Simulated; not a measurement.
Here is the system:

Si₃N₄:
```
Si3N4
1.0
    0.00000     3.87163     3.87163
    3.87163     0.00000     3.87163
    3.87163     3.87163     0.00000
Si N
6 8
Direct
  0.62500   0.62500   0.12500
  0.62500   0.12500   0.62500
  0.62500   0.62500   0.62500
  0.12500   0.62500   0.62500
  0.25000   0.25000   0.25000
  0.00000   0.00000   0.00000
  0.86755   0.86755   0.86755
  0.85265   0.38245   0.38245
  0.86755   0.86755   0.39735
  0.38245   0.85265   0.38245
  0.39735   0.86755   0.86755
  0.38245   0.38245   0.38245
  0.86755   0.39735   0.86755
  0.38245   0.38245   0.85265
```

This is the PBEsol-relaxed structure.

**Question.** All from PBEsol (plane waves, PAW), unless another level is named. Give the Born charges (a third of the trace).

**Answer.** Si +3.60 to +3.67, N -2.73 e.

**Question.** And the electronic dielectric constant ε∞ (DFPT)?

**Answer.** 5.31.

**Question.** Predict the static dielectric constant ε0 (ions relaxed, cell fixed).

**Answer.** 12.6.

Space group Fd-3m. The PBEsol relaxation kept the symmetry of its start; phonons on a q-mesh show no instability.

Potentials: the earlier of the program's two PAW sets. The files were generated under PBE; for other functionals the program regenerates the frozen cores, and for LDA and PBEsol the local potential too.
